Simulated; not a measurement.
MoIr:
```
MoIr
1.0
    4.45460     0.00000     0.00000
    0.00000     2.77335     0.00000
    0.00000     0.00000     4.84497
Ir Mo
2 2
Direct
  0.25000   0.50000   0.67508
  0.75000   0.50000   0.32492
  0.25000   0.00000   0.17050
  0.75000   0.00000   0.82950
```

Relaxed with PBE. Special points in fractions of this cell's reciprocal vectors: Γ (0.000, 0.000, 0.000); X (0.500, 0.000, 0.000); S (0.500, 0.500, 0.000); Y (0.000, 0.500, 0.000); Z (0.000, 0.000, 0.500); U (0.500, 0.000, 0.500); R (0.500, 0.500, 0.500); T (0.000, 0.500, 0.500).

Q: List the band energies nearest the Fermi level at these points for plane-wave PAW PBE.

A: In eV from the Fermi level; about four levels below and three above (degenerate sets whole), none deeper than 8.9 eV; points with the same levels are listed once.

```json
[
 {"k": "Γ", "below": "-1.15 -1.09 -0.81 -0.28", "above": "0.95 2.17 2.66"},
 {"k": "X", "below": "-1.91 -1.91 -0.88 -0.88", "above": "0.57 0.57 1.56 1.56"},
 {"k": "S", "below": "-1.82 -1.82 -1.29 -1.29", "above": "0.01 0.01 1.94 1.94"},
 {"k": "Y", "below": "-1.23 -1.07 -0.91 -0.12", "above": "1.26 1.84 1.91"},
 {"k": "Z", "below": "-0.83 -0.83 -0.74 -0.59", "above": "0.76 1.23 1.58"},
 {"k": "U", "below": "-1.64 -1.64 -1.63 -1.63 -0.89 -0.89", "above": "1.27 1.27 1.60 1.60"},
 {"k": "R", "below": "-4.24 -4.24 -1.07 -1.07", "above": "0.27 0.27 0.56 0.56"},
 {"k": "T", "below": "-1.49 -1.19 -1.02 -0.46", "above": "1.81 2.14 2.22"}
]
```

Space group Pmma. The workflow started from an entry of the Crystallography Open Database (COD). Its standing as an ambient phase is unchecked. The cell was relaxed with PBE under the symmetry of its start; its stability against distortions is not shown here. The run is not spin-polarised. Spin–orbit coupling is left out wherever it is not named.

Potentials: the later of the program's two PAW sets.
